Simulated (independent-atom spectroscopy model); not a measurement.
**Photoelectron survey of SmFe₅**

Material: SmFe₅, density 8.068 g/cm³ (from a cell in the Crystallography Open Database). Simulated without chemical shifts from Dirac-Slater cross sections, dipole angular factors and TPP-2M paths; analyser transmission is flat. The TPP-2M gap parameter is set to 0, which shortens the paths if the solid is an insulator. At this photon energy non-dipole terms are ignored and TPP-2M is extrapolated. Listed are full shells bound by more than 14 eV, with kinetic energy above 150 eV and area above 1 % of the strongest (a doublet is listed only if both partners pass the cuts on binding and kinetic energy, and then whole if its stronger partner passes 1 %); Auger lines and the 2s levels of N, O and F are left out, and shallow levels are bands in real solids.

Conditions: photon energy 9251.7 eV, 60° between source and analyser.

| binding energy (eV) | assignment | relative intensity |
| --- | --- | --- |
| 52.7 | Fe 3p | 1.7 |
| 91.3 | Fe 3s | 3.4 |
| 129.0 | Sm 4d | 2.2 |
| 247.4 | Sm 4p3/2 | 3.6 |
| 265.6 | Sm 4p1/2 | 2.1 |
| 347.2 | Sm 4s | 2.5 |
| 706.8 | Fe 2p3/2 | 8.1 |
| 719.9 | Fe 2p1/2 | 4.4 |
| 844.6 | Fe 2s | 22.1 |
| 1083.4 | Sm 3d5/2 | 6.0 |
| 1110.9 | Sm 3d3/2 | 4.5 |
| 1419.8 | Sm 3p3/2 | 15.2 |
| 1541.0 | Sm 3p1/2 | 8.8 |
| 1723.0 | Sm 3s | 9.2 |
| 6716.0 | Sm 2p3/2 | 38.0 |
| 7112.0 | Fe 1s | 100.0 |
| 7312.0 | Sm 2p1/2 | 18.3 |
| 7737.0 | Sm 2s | 10.5 |
